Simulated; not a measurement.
HPbBrO in space group Pnma (No. 62; H on 4c, Pb on 4c, Br on 4c, O on 4c) at seven volumes, DFT-LDA with PAW potentials, shape and atoms relaxed at each. One row is withheld.

```csv
V (Å³/atom),P (GPa)
16.059,?
16.589,2.82
17.118,1.29
17.647,0.00
18.177,-1.06
18.706,-1.87
19.236,-2.48
```

Question: Fit the shown pressures and predict the withheld one.

Answer: P = (3/2)B₀(x^(7/2) − x^(5/2))[1 + (3/4)(B′ − 4)(x − 1)] with x = (V₀/V)^(2/3). Least squares on the six rows gives V₀ = 17.642 Å³/atom, B₀ = 38.0 GPa, B′ = 6.30. At V = 16.059, x = 1.0647 and P = 4.79 GPa. The run itself gave 4.68 GPa.

The first step of the workflow began from a Materials Project structure, measured or hypothetical; the Crystallography Open Database copy checked does not list it. Whether it is the stable phase at ambient conditions was not checked. The cell was relaxed with LDA under the symmetry of its start; phonons on a q-mesh show no instability. No dispersion correction was added. Scalar-relativistic: spin–orbit coupling is off unless named, which matters more the heavier the elements.

Potentials: the later of the program's two PAW sets.
